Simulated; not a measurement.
Input:

Input:
```yaml
crystal:
  lattice:
    - [3.6860308864, 0.0, 0.0]
    - [-1.8430154432, 3.1921963867, 0.0]
    - [0.0, 0.0, 5.6931381367]
  atoms:
    - { symbol: Y, position: [0.3333333333, 0.6666666667, 0.75] }
    - { symbol: Y, position: [0.6666666667, 0.3333333333, 0.25] }
kpoints:
  mp_grid: { grid: [13, 13, 7] }
  band_path:
    path:
      - [[0.0, 0.0, 0.0], [0.5, 0.0, 0.0], [0.3333333333, 0.3333333333, 0.0], [0.0, 0.0, 0.0], [0.0, 0.0, 0.5], [0.5, 0.0, 0.5], [0.3333333333, 0.3333333333, 0.5], [0.0, 0.0, 0.5]]  # Γ-M-K-Γ-A-L-H-A
      - [[0.5, 0.0, 0.5], [0.5, 0.0, 0.0]]  # L-M
      - [[0.3333333333, 0.3333333333, 0.5], [0.3333333333, 0.3333333333, 0.0]]  # H-K
    npoints: 12
hamiltonian:
  xc: r2scan
  pseudopotentials: { kind: paw }
scf:
  n_extra_bands: 8
  convergence: { dr2_threshold: 0.0000000001 }
  occupations: { method: gaussian, width: 0.1 }
checkpoint: { write: metal.run }
output:
  forces: true
  stress: true
  eigenvalues: true
  cutoff_correction: 700 eV
  dos:
    e_range: [-15.0, 12.0]
    de: 0.05
    nscf_kmesh: { grid: [19, 19, 11] }
    projected: { site_lists: { cell: [Y] } }
```

Output (shortened):

```
Pseudopotential: Y, paw, valence charge 11
Functional definition: r2SCAN
Crystal: 2 atoms, lattice volume = 66.989 Å³
Basis set: ecut = 500 eV, 1725 PW (Γ), exchange–correlation on 108×108×180 points (64 copies of the dense FFT grid, shifted against one another)
Bands: 19, of which v1, the nominal top of the filled ones, is band 11 counted from 1 (10 counted from 0)
Symmetry: 24 space group operations
Space group: P63/mmc (ITA 194), of the structure as read, at distance tolerance 4.1e-5 Å
k-points: 84 of 1183
SCF iter   1: F=—  HF=-7719.371378 eV  |F-HF|=—  |Δ(HF+E_count)|=         —  Δρ=5.23e-3  dr2=1.80e-2  dr2_τ=3.19e-3  ethr=1.77e-3  ⟨swp⟩=5.2  Hψ=6908  notcnv=0
preconditioner: auto → Kerker (q_TF=auto, 2.266 Å⁻¹)
SCF iter   2: F=—  HF=-7719.420822 eV  |F-HF|=—  |Δ(HF+E_count)|=   4.94e-2  Δρ=3.48e-3  dr2=8.32e-3  dr2_τ=2.25e-4  ethr=8.18e-5  ⟨swp⟩=2.7  Hψ=3490  notcnv=0  defer=160
SCF iter   3: F=—  HF=-7719.422182 eV  |F-HF|=—  |Δ(HF+E_count)|=   1.36e-3  Δρ=5.61e-4  dr2=2.39e-4  dr2_τ=5.19e-5  ethr=3.78e-5  ⟨swp⟩=2.3  Hψ=2139  notcnv=0  defer=160
SCF iter   4: F=—  HF=-7719.422337 eV  |F-HF|=—  |Δ(HF+E_count)|=   1.54e-4  Δρ=1.84e-4  dr2=1.36e-5  dr2_τ=1.23e-6  ethr=1.09e-6  ⟨swp⟩=2.2  Hψ=2218  notcnv=0  defer=160
SCF iter   5: F=—  HF=-7719.422335 eV  |F-HF|=—  |Δ(HF+E_count)|=   1.69e-6  Δρ=1.82e-5  dr2=1.47e-7  dr2_τ=5.13e-8  ethr=6.20e-8  ⟨swp⟩=2.1  Hψ=1719  notcnv=0  defer=160
SCF iter   6: F=—  HF=-7719.422336 eV  |F-HF|=—  |Δ(HF+E_count)|=   7.81e-7  Δρ=4.45e-6  dr2=1.78e-8  dr2_τ=1.52e-9  ethr=6.68e-10  ⟨swp⟩=2.0  Hψ=2302  notcnv=0  defer=160
SCF iter   7: F=—  HF=-7719.422336 eV  |F-HF|=—  |Δ(HF+E_count)|=   3.02e-9  Δρ=1.11e-6  dr2=8.37e-10  dr2_τ=7.01e-11  ethr=8.10e-11  ⟨swp⟩=2.0  Hψ=1681  notcnv=0  defer=160
SCF iter   8: F=-7719.422336 eV  HF=-7719.422336 eV  |F-HF|=2.46e-11  |Δ(HF+E_count)|=  2.61e-10  Δρ=2.58e-7  dr2=3.98e-11  dr2_τ=6.08e-12  ethr=1.00e-12  ⟨swp⟩=8.1  Hψ=6119  notcnv=0
SCF 1 converged in 8 iterations: F = -7719.422336 eV  dr2 = 3.98e-11
NSCF: frozen V_eff on 111 k-points
NSCF: frozen V_eff on 240 k-points
SCF converged after 8 iterations
Free energy (F): -7719.422336 eV
Harris-Foulkes:  -7719.422336 eV  (|F-HF|=2.46e-11)
Internal energy: -7719.401900 eV  (E = F + TS)
E sigma→0 (E₀):  -7719.412118 eV
Entropy (-TS):   -0.020436 eV (-10.218 meV/atom)
Estimated correction to a cutoff of 700 eV: -0.002479 eV
Fermi energy:    9.149582 eV
--- Per-component energies (eV) ---
  E_band       = -265.611838
  E_kinetic    = 607.213941
  E_local      = -1240.063133  (includes V_loc(G=0)·N_el)
  E_nonlocal   = 99.640979
  E_hartree    = 392.193820
  E_xc         = -334.369580
  E_vxc        = -441.802303  (∫ρ·V_xc dr)
  E_paw        = -5683.265189  (= ΣΔE_a)
  E_vpaw       = -99.168671  (= ΣTr[D̂ρ^β])
  E_aug_tail   = 0.000007  (compensation charges beyond the density's cutoff)
  E_vtau       = 24.179596  (kinetic-family band-sum trace: ∫τ·v_τ [+ j·A + Jᵃ·Aᵃ] dr)
  E_ewald      = -1560.444838
  E_core_change = -0.307907  (= ΣΔE_core)
  E_smearing   = -0.020436  (= −TS)
  E_closure    =  0.000000  (closes the sum)
  Σ components = -7719.422336   (vs F -7719.422336, Δ=0.00e0)
  [band-id]    e_kinetic+e_local+e_nonlocal+2·e_hartree+e_vxc+e_vpaw+e_augmentation_tail+e_vtau = -265.611944   (vs E_band -265.611838, Δ=-1.07e-4)
--- Forces (eV/Å), atoms counted from 1 ---
  atom   1  Y      0.00000000     0.00000000     0.00000000
  atom   2  Y      0.00000000     0.00000000     0.00000000
  max |Σ_I F_I| component: 9.25e-18 eV/Å
--- Stress (GPa, compression-positive) ---
       -0.003539       0.000000       0.000000
        0.000000      -0.003539       0.000000
        0.000000       0.000000       0.003682
  P = ⅓ Tr σ = -0.0011 GPa (-0.011 kbar)
--- Band table (eV; the first three rows and the last of 84) ---
  k-point 0: bands = ["-35.0959", "-35.0185", "-14.7259", "-14.2468", "-14.2468", "-14.1539", "-14.1539", "-14.1211", "4.2518", "7.3005", "9.9724", "11.0789", "11.0789", "11.5453", "11.7597", "11.7597", "12.1373", "12.1373", "14.0970"]
  k-point 1: bands = ["-35.0921", "-35.0223", "-14.6975", "-14.2422", "-14.2422", "-14.1585", "-14.1585", "-14.1529", "4.3917", "7.1838", "9.8835", "10.9961", "10.9961", "11.3971", "11.6283", "11.6283", "12.3738", "12.3738", "14.1752"]
  k-point 2: bands = ["-35.0814", "-35.0331", "-14.6173", "-14.2407", "-14.2294", "-14.2294", "-14.1715", "-14.1715", "4.7943", "6.7814", "9.8349", "10.9017", "10.9017", "11.0029", "11.3480", "11.3480", "12.9034", "12.9034", "14.2314"]
  k-point 83: bands = ["-35.0215", "-35.0198", "-14.5979", "-14.5923", "-14.4533", "-14.4098", "-14.2256", "-14.2163", "8.4707", "8.5126", "8.9386", "9.1212", "9.4863", "9.6517", "11.9450", "12.4198", "13.9045", "14.0209", "15.8892"]
```

Cost: very roughly 40 core-seconds on shared cores.

Space group P6_3/mmc (hcp (Mg type)). The r²SCAN relaxation kept the symmetry of its start. No spin polarisation was allowed. Spin–orbit coupling is left out wherever it is not named.

Potentials: the later of the program's two PAW sets.

The program is a plane-wave DFT code.
